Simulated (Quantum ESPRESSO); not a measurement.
# Strain and stress in Si4Ge3

The results below are calculated, not measured. They come from pw.x of Quantum ESPRESSO 7.5, a plane-wave density functional program, with PseudoDojo standard norm-conserving files (v0.5 for PBE, v0.4.1 for LDA and PBEsol). The cells are made up: elements, strain and atom displacements were drawn at random, and nothing was relaxed. There is no spin polarisation, spin-orbit coupling or dispersion term.

The cell has 8 sites of a zincblende or diamond lattice. Sites 1 to 4 hold Si empty Si Ge; sites 5 to 8 hold Si Ge Si Ge. Cell vectors in Å: (5.585, -0.024, 0.049); (-0.024, 5.513, -0.017); (0.049, -0.017, 5.446). Settings: PBE, cutoff 1061 eV, 6 x 6 x 6 k mesh shifted by half a step, Fermi-Dirac smearing of 0.1 eV.

Each run adds a shear xy (given as the tensor component) to one cell, with the atoms carried along; the vectors above are those of run 3. Stress is positive in tension and P is minus a third of its trace. E is the free energy for each atom above the lowest run shown.

| run | strain (%) | s_xx (GPa) | s_yy (GPa) | s_zz (GPa) | s_xy (GPa) | P (GPa) | E (meV/atom) |
| --- | --- | --- | --- | --- | --- | --- | --- |
| 1 | -2.35 | 0.66 | -0.75 | -1.44 | -2.58 | 0.51 | 6.38 |
| 2 | -1.44 | 0.77 | -0.65 | -1.36 | -1.43 | 0.41 | 0.93 |
| 4 | 0.56 | 0.76 | -0.64 | -1.33 | 1.11 | 0.41 | 0.00 |
| 5 | 0.79 | 0.74 | -0.66 | -1.35 | 1.41 | 0.42 | 0.86 |
| 6 | 1.59 | 0.62 | -0.76 | -1.41 | 2.42 | 0.52 | 5.45 |
| 7 | 1.96 | 0.55 | -0.83 | -1.45 | 2.89 | 0.58 | 8.37 |
| 3 | -0.39 | ? | ? | ? | ? | ? | ? |

A rerun of one of these cells at 1347 eV and k mesh 8 x 8 x 8 moved values by no more than 0.006 eV in the cell's energy, 0.02 GPa in stress and 0.004 eV/Å in force.

## Worked fit

A parabola through the six runs shown gives s_xy = 0.40 + 1.27 e + 0.000 e² GPa, with e in per cent and a scatter of 0.01 GPa. The slope is a stiffness of 127 ± 1 GPa for each unit of this strain at e = 0, twice a shear constant under the stress shown, since the tensor component is half the shear angle. The atoms are clamped, and relaxing them would in general lower it. The error is the larger of the fit's own and the change that a cubic makes, rounded up.

## Withheld run

Question: what s_xy should run 3 give?

The fit gives -0.10 GPa. The calculation gave -0.09 GPa.

```
run,strain (%),s_xx (GPa),s_yy (GPa),s_zz (GPa),s_xy (GPa),P (GPa),E (meV/atom)
3,-0.39,0.81,-0.61,-1.32,-0.09,0.37,-1.44
```